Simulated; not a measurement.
Input, command and steps of a relaxation.

```yaml
crystal:
  lattice:
    - [3.9097541842, 0.0, 0.0]
    - [0.0, 3.9097541842, 0.0]
    - [0.0, 0.0, 10.0540765898]
  atoms:
    - { symbol: Bi, position: [0.5, 0.0, 0.7238] }
    - { symbol: Bi, position: [0.0, 0.5, 0.2762] }
    - { symbol: S, position: [0.0, 0.0, 0.5] }
    - { symbol: S, position: [0.5, 0.5, 0.5] }
    - { symbol: Br, position: [0.5, 0.0, 0.1399] }
    - { symbol: Br, position: [0.0, 0.5, 0.8601] }
basis:
  ecutwfc: 420
kpoints:
  mp_grid: { grid: [4, 4, 2] }
hamiltonian:
  xc: pbe
scf:
  occupations: { method: gaussian, width: 0.1 }
  lower_state_search: "off"
output:
  forces: true
  stress: true
  eigenvalues: true
relax:
  adjacent_minimum: "off"
  f_tol: 0.04
  max_steps: 70
  cell: { stress_tol: 0.4 }
```

```bash
dft run input.yaml --threads 1 --pin off --max-ram 2560MiB --backend cpu --events-out ev --progress --plain --runs-dir out
```

The calculation used DFT PBE, scalar-relativistic, plane waves, PAW.

Of 16 frames 10 are shown, positions in Å and forces in eV/Å; the SCF threshold varies from step to step. Steps run on the plane waves of an earlier cell, with a Pulay correction in the pressure. The basis is chosen afresh for the last frame, the zero of the energies, and at times for earlier ones too; energy and pressure can step there, also at an unchanged geometry. Here that happened at step 14 (-8 meV/atom, 0.5 GPa); frames between the last choice of the basis and such a step carry an error that grows, as the cell changes, to that size.

```xyz
6
Lattice="3.9098 0.0000 0.0000 0.0000 3.9098 0.0000 0.0000 0.0000 10.0541" Properties=species:S:1:pos:R:3:forces:R:3 pbc="T T T" step=1 free_energy_over_end_meV_per_atom=490.04 pressure_GPa=4.03
Bi    1.9549    0.0000    7.2771    0.0000    0.0000   -0.7633
Bi    0.0000    1.9549    2.7769    0.0000    0.0000    0.7633
S     0.0000    0.0000    5.0270    0.0000    0.0000    0.0000
S     1.9549    1.9549    5.0270    0.0000    0.0000    0.0000
Br    1.9549    0.0000    1.4066    0.0000    0.0000   -0.4006
Br    0.0000    1.9549    8.6475    0.0000    0.0000    0.4006
6
Lattice="4.2913 0.0000 0.0000 0.0000 4.2913 0.0000 0.0000 0.0000 9.9299" Properties=species:S:1:pos:R:3:forces:R:3 pbc="T T T" step=3 free_energy_over_end_meV_per_atom=224.02 pressure_GPa=-1.86
Bi    2.1456    0.0000    6.8802    0.0000    0.0000   -1.5338
Bi    0.0000    2.1456    3.0497    0.0000    0.0000    1.5338
S     0.0000    0.0000    4.9650    0.0000    0.0000    0.0000
S     2.1456    2.1456    4.9650    0.0000    0.0000    0.0000
Br    2.1456    0.0000    1.4895    0.0000    0.0000    0.4567
Br    0.0000    2.1456    8.4404    0.0000    0.0000   -0.4567
6
Lattice="4.3403 0.0000 0.0000 0.0000 4.3403 0.0000 0.0000 0.0000 9.5689" Properties=species:S:1:pos:R:3:forces:R:3 pbc="T T T" step=4 free_energy_over_end_meV_per_atom=101.84 pressure_GPa=1.02
Bi    2.1701    0.0000    6.4442    0.0000    0.0000    0.0683
Bi    0.0000    2.1701    3.1247    0.0000    0.0000   -0.0683
S     0.0000    0.0000    4.7844    0.0000    0.0000    0.0000
S     2.1701    2.1701    4.7844    0.0000    0.0000    0.0000
Br    2.1701    0.0000    1.4960    0.0000    0.0000    0.5672
Br    0.0000    2.1701    8.0729    0.0000    0.0000   -0.5672
6
Lattice="4.4953 0.0000 0.0000 0.0000 4.4953 0.0000 0.0000 0.0000 8.7678" Properties=species:S:1:pos:R:3:forces:R:3 pbc="T T T" step=6 free_energy_over_end_meV_per_atom=36.33 pressure_GPa=1.57
Bi    2.2477    0.0000    5.9091    0.0000    0.0000    0.3012
Bi    0.0000    2.2477    2.8588    0.0000    0.0000   -0.3012
S     0.0000    0.0000    4.3839    0.0000    0.0000    0.0000
S     2.2477    2.2477    4.3839    0.0000    0.0000    0.0000
Br    2.2477    0.0000    1.6110    0.0000    0.0000   -0.1759
Br    0.0000    2.2477    7.1568    0.0000    0.0000    0.1759
6
Lattice="4.5513 0.0000 0.0000 0.0000 4.5513 0.0000 0.0000 0.0000 8.5415" Properties=species:S:1:pos:R:3:forces:R:3 pbc="T T T" step=8 free_energy_over_end_meV_per_atom=26.06 pressure_GPa=-0.47
Bi    2.2757    0.0000    5.8175    0.0000    0.0000   -0.0233
Bi    0.0000    2.2757    2.7239    0.0000    0.0000    0.0233
S     0.0000    0.0000    4.2707    0.0000    0.0000    0.0000
S     2.2757    2.2757    4.2707    0.0000    0.0000    0.0000
Br    2.2757    0.0000    1.4525    0.0000    0.0000   -0.0739
Br    0.0000    2.2757    7.0890    0.0000    0.0000    0.0739
6
Lattice="4.5659 0.0000 0.0000 0.0000 4.5659 0.0000 0.0000 0.0000 8.0394" Properties=species:S:1:pos:R:3:forces:R:3 pbc="T T T" step=9 free_energy_over_end_meV_per_atom=14.05 pressure_GPa=-0.18
Bi    2.2829    0.0000    5.5594    0.0000    0.0000    0.0527
Bi    0.0000    2.2829    2.4800    0.0000    0.0000   -0.0527
S     0.0000    0.0000    4.0197    0.0000    0.0000    0.0000
S     2.2829    2.2829    4.0197    0.0000    0.0000    0.0000
Br    2.2829    0.0000    1.2265    0.0000    0.0000   -0.0954
Br    0.0000    2.2829    6.8128    0.0000    0.0000    0.0954
6
Lattice="4.5947 0.0000 0.0000 0.0000 4.5947 0.0000 0.0000 0.0000 7.8506" Properties=species:S:1:pos:R:3:forces:R:3 pbc="T T T" step=11 free_energy_over_end_meV_per_atom=10.64 pressure_GPa=-0.74
Bi    2.2973    0.0000    5.4781    0.0000    0.0000   -0.1341
Bi    0.0000    2.2973    2.3724    0.0000    0.0000    0.1341
S     0.0000    0.0000    3.9253    0.0000    0.0000    0.0000
S     2.2973    2.2973    3.9253    0.0000    0.0000    0.0000
Br    2.2973    0.0000    1.1146    0.0000    0.0000   -0.0229
Br    0.0000    2.2973    6.7360    0.0000    0.0000    0.0229
6
Lattice="4.5938 0.0000 0.0000 0.0000 4.5938 0.0000 0.0000 0.0000 7.7328" Properties=species:S:1:pos:R:3:forces:R:3 pbc="T T T" step=13 free_energy_over_end_meV_per_atom=9.37 pressure_GPa=-0.01
Bi    2.2969    0.0000    5.4014    0.0000    0.0000   -0.0049
Bi    0.0000    2.2969    2.3314    0.0000    0.0000    0.0049
S     0.0000    0.0000    3.8664    0.0000    0.0000    0.0000
S     2.2969    2.2969    3.8664    0.0000    0.0000    0.0000
Br    2.2969    0.0000    1.0793    0.0000    0.0000   -0.0081
Br    0.0000    2.2969    6.6535    0.0000    0.0000    0.0081
6
Lattice="4.5938 0.0000 0.0000 0.0000 4.5938 0.0000 0.0000 0.0000 7.7328" Properties=species:S:1:pos:R:3:forces:R:3 pbc="T T T" step=14 free_energy_over_end_meV_per_atom=1.48 pressure_GPa=0.52
Bi    2.2969    0.0000    5.4014    0.0000    0.0000   -0.0060
Bi    0.0000    2.2969    2.3314    0.0000    0.0000    0.0060
S     0.0000    0.0000    3.8664    0.0000    0.0000    0.0000
S     2.2969    2.2969    3.8664    0.0000    0.0000    0.0000
Br    2.2969    0.0000    1.0793    0.0000    0.0000   -0.0080
Br    0.0000    2.2969    6.6535    0.0000    0.0000    0.0080
6
Lattice="4.6344 0.0000 0.0000 0.0000 4.6344 0.0000 0.0000 0.0000 7.6460" Properties=species:S:1:pos:R:3:forces:R:3 pbc="T T T" step=16 free_energy_over_end_meV_per_atom=0.00 pressure_GPa=0.16
Bi    2.3172    0.0000    5.3402    0.0000    0.0000    0.0097
Bi    0.0000    2.3172    2.3058    0.0000    0.0000   -0.0097
S     0.0000    0.0000    3.8230    0.0000    0.0000    0.0000
S     2.3172    2.3172    3.8230    0.0000    0.0000    0.0000
Br    2.3172    0.0000    1.0562    0.0000    0.0000   -0.0095
Br    0.0000    2.3172    6.5898    0.0000    0.0000    0.0095
```

The start puts this composition into another compound's structure type, which needn't suit it. At the end the space group is P4/nmm (tolerance 0.05 Å).

The run took 70 s on 1 thread of Arm Neoverse V2, on a shared host, peak memory 0.42 GiB.

The k mesh is coarse. Spin–orbit coupling is left out, which can shift energies with elements as heavy as these. The cell holds layers, and where no dispersion correction was added their binding is poorly described.